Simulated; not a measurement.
A starting guess for Al$_{2}$Au:

```xyz
3
Lattice="0.0000 3.0000 3.0000 3.0000 0.0000 3.0000 3.0000 3.0000 0.0000" Properties=species:S:1:pos:R:3 pbc="T T T"
Au     0.0000     0.0000     0.0000
Al     1.5000     1.5000     1.5000
Al     4.5000     4.5000     4.5000
```

What pressure does DFT-r²SCAN with PAW potentials find here?

0.7 GPa.

Cell and atoms are relaxed under the start's symmetry. What changes?

The volume grows by 0.6 % and the energy changes by 0 meV/atom; space group Fm-3m. Structure at the end of this first relaxation, on a coarse k-mesh:
```xyz
3
Lattice="0.0000 3.0056 3.0056 3.0056 0.0000 3.0056 3.0056 3.0056 0.0000" Properties=species:S:1:pos:R:3 pbc="T T T"
Au     0.0000     0.0000     0.0000
Al     1.5028     1.5028     1.5028
Al     4.5083     4.5083     4.5083
```

The r²SCAN relaxation kept the symmetry of its start. Scalar-relativistic: spin–orbit coupling is off unless named, which matters more the heavier the elements.

Potentials: the later of the program's two PAW sets.
